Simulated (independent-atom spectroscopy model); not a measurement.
X-ray reflectivity of MoS₂ / HfN / LiNbO₃ / InP

Simulated: specular X-ray reflectivity by Parratt recursion with Névot-Croce roughness and Henke factors; no beam divergence or background; θ is the grazing angle of incidence, not 2θ. Photon energy 8047.8 eV; layers from the top.

```
 layer  density (g/cm³)  thickness (nm)  roughness of its top (nm)
  MoS₂             4.59            2.22                       0.29
   HfN            12.25            15.3                       0.74
LiNbO₃             4.57            12.9                       0.76
   InP             4.81       substrate                        0.7
```

```tsv
θ (°)	log₁₀ R
0.08	-0.01
0.11	-0.02
0.14	-0.02
0.17	-0.02
0.2	-0.03
0.23	-0.04
0.26	-0.04
0.29	-0.05
0.32	-0.07
0.35	-0.09
0.38	-0.11
0.41	-0.17
0.44	-0.28
0.47	-0.57
0.5	-1.23
0.53	-1.67
0.56	-1.38
0.59	-1.35
0.62	-1.53
0.65	-1.95
0.68	-2.79
0.71	-3.23
0.74	-2.55
0.77	-2.37
0.8	-2.41
0.83	-2.61
0.86	-2.97
0.89	-3.60
0.92	-4.02
0.95	-3.55
0.98	-3.36
1.01	-3.41
1.04	-3.65
1.07	-4.07
1.1	-4.23
1.13	-3.91
1.16	-3.69
1.19	-3.62
1.22	-3.69
1.25	-3.94
1.28	-4.49
1.31	-5.17
1.34	-4.35
1.37	-3.95
1.4	-3.79
1.43	-3.77
1.46	-3.84
1.49	-4.00
1.52	-4.24
1.55	-4.45
1.58	-4.41
1.61	-4.21
1.64	-4.07
1.67	-4.03
1.7	-4.08
1.73	-4.20
1.76	-4.36
1.79	-4.50
1.82	-4.55
1.85	-4.51
```

The reflectivity stays below one half from 0.47° on. Away from its ends the grid shows 7 minima deeper than 0.02 in log₁₀ R, and log₁₀ R is -4.5 at 1.85°.
